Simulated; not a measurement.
How far is this SbSe3N from the hull?

These are results of DFT PBE, scalar-relativistic, plane waves, PAW, not measurements. Settings: cutoff 420 eV, Γ-centred meshes spaced at most about 0.3 Å⁻¹, and about 0.25 Å⁻¹ or finer for metals (2π included), Gaussian smearing. No spin polarisation.

The zero of energy is the elements' standard structures at the same level (N₂ as a molecule); no fitted shifts are applied.

All energies are static (0 K, no zero-point motion). Weakly bound directions are ill-defined at this level, which has no dispersion term (Sb2Se3 Pnma). These runs have no spin–orbit coupling, which can matter for Sb. The reference form of Se is held partly by dispersion forces, which this level lacks.

The competitors are the elements and 2 reference phases of this chemical system (from databases or known types: Sb2Se3, SbSe), relaxed at the same level; other known phases may be missing.

The candidate was reached from: random cell.

```yaml
crystal:
  lattice:
    - [4.53683, 0.00000, 0.00000]
    - [0.00000, 4.53683, 0.00000]
    - [0.00000, 0.00000, 4.53683]
  atoms:
    - { symbol: Sb, position: [0.00000, 0.00000, 0.00000] }
    - { symbol: Se, position: [0.00000, 0.50000, 0.50000] }
    - { symbol: Se, position: [0.50000, 0.00000, 0.50000] }
    - { symbol: Se, position: [0.50000, 0.50000, 0.00000] }
    - { symbol: N, position: [0.50000, 0.50000, 0.50000] }
```

Problem. Where does it stand against these competitors?

Solution. Not stable. Its formation energy is 0.764 eV/atom. The lowest competing mixture at this composition is this:

```tsv
phase	space group	source	share of atoms	ΔE_f (eV/atom)
Se	-	element	0.3000	0.000
N₂ gas	-	element	0.2000	0.000
Sb2Se3	Pnma (No. 62)	Materials Project	0.5000	-0.263
```

The mixture lies at -0.132 eV/atom, and the candidate lies 0.90 eV/atom above it. The candidate matches no cell in the subsets of the Crystallography Open Database and the Materials Project at hand. Such a cell could exist only far from equilibrium. It has the antiperovskite type.
